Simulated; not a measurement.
**(Ta,Nb) mixing in the structure of Ta₂O₅**

All numbers below come from DFT PBE, scalar-relativistic, plane waves, PAW. (420 eV cutoff, 6×6×4 k-mesh, Gaussian smearing of 0.02 eV, no spin polarisation)

The relaxed crystal:

```
CELL_PARAMETERS angstrom
3.86611 -3.88604 -0.02877
3.86611 3.88604 -0.02877
-1.87953 0.00000 6.58426
ATOMIC_POSITIONS crystal
Ta 0.82283 0.82283 0.79106
Ta 0.32283 0.32283 0.79106
Ta 0.17717 0.17717 0.20894
Ta 0.67717 0.67717 0.20894
O 0.07439 0.57439 0.79669
O 0.57439 0.07439 0.79669
O 0.92561 0.42561 0.20331
O 0.42561 0.92561 0.20331
O 0.59258 0.59258 0.87001
O 0.09258 0.09258 0.87001
O 0.40742 0.40742 0.12999
O 0.90742 0.90742 0.12999
O 0.25000 0.25000 0.50000
O 0.75000 0.75000 0.50000
```

Nb takes some of the 4 Ta sites (atoms counted from 1 in the order above); cell and atoms are relaxed within the symmetry of each ordered start. The mixing energy is per mixed site over the two end members in this structure and cell, which needn't be the stable phases, so a gain doesn't show that the mixture is stable. These are small ordered cells, not random alloys. Gaps are Kohn–Sham gaps, read on the k-mesh where the zone wasn't searched.

Spin-orbit coupling is left out, which matters for the bands and energies of heavy elements.

```tsv
x(Nb)	sites with Nb	ΔH_mix (meV/site)	V (Å³/atom)	excess V (%)	space group	gap (eV)
0.000	none	0.0	14.10	0.00	Cmmm (65)	2.22
0.250	1	-1.1	14.10	0.03	Cm (8)	1.95
0.500	1 2	-3.6	14.09	0.05	Amm2 (38)	1.64
0.500	2 4	-1.3	14.10	0.08	C2/m (12)	1.87
0.750	1 2 3	-1.3	14.09	0.05	Cm (8)	1.64
1.000	all	0.0	14.07	0.00	Cmmm (65)	1.55
```

Cost: 6 runs of about 59 core-minutes in all, on Intel Xeon Processor @ 2.50GHz (Skylake/Cascade Lake) (shared hosts).